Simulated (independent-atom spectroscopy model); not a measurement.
X-ray reflectivity of WS₂ / GaN

Simulated: specular X-ray reflectivity by Parratt recursion with Névot-Croce roughness and Henke factors; no beam divergence or background; θ is the grazing angle of incidence, not 2θ. Photon energy 8047.8 eV; layers from the top.

```csv
layer,density (g/cm³),thickness (nm),roughness of its top (nm)
WS₂,6.9,15.1,0.32
GaN,6.15,substrate,0.58
```

(θ (°), log₁₀ R): (0.100, -0.02), (0.150, -0.03), (0.200, -0.04), (0.250, -0.06), (0.300, -0.10), (0.350, -0.44), (0.400, -0.92), (0.450, -1.38), (0.500, -1.65), (0.550, -1.80), (0.600, -1.98), (0.650, -2.20), (0.700, -2.40), (0.750, -2.52), (0.800, -2.60), (0.850, -2.71), (0.900, -2.86), (0.950, -3.02), (1.000, -3.12), (1.050, -3.17), (1.100, -3.24), (1.150, -3.34), (1.200, -3.47), (1.250, -3.58), (1.300, -3.64), (1.350, -3.68), (1.400, -3.75), (1.450, -3.84), (1.500, -3.95), (1.550, -4.03), (1.600, -4.08), (1.650, -4.12), (1.700, -4.18), (1.750, -4.28), (1.800, -4.37), (1.850, -4.43), (1.900, -4.47), (1.950, -4.51), (2.000, -4.58), (2.050, -4.66), (2.100, -4.74), (2.150, -4.79), (2.200, -4.83), (2.250, -4.88), (2.300, -4.95), (2.350, -5.03), (2.400, -5.09), (2.450, -5.14), (2.500, -5.18), (2.550, -5.24)

The reflectivity stays below one half from 0.35° on. Away from its ends the grid shows no minima deeper than 0.02 in log₁₀ R, and log₁₀ R is -5.2 at 2.55°.
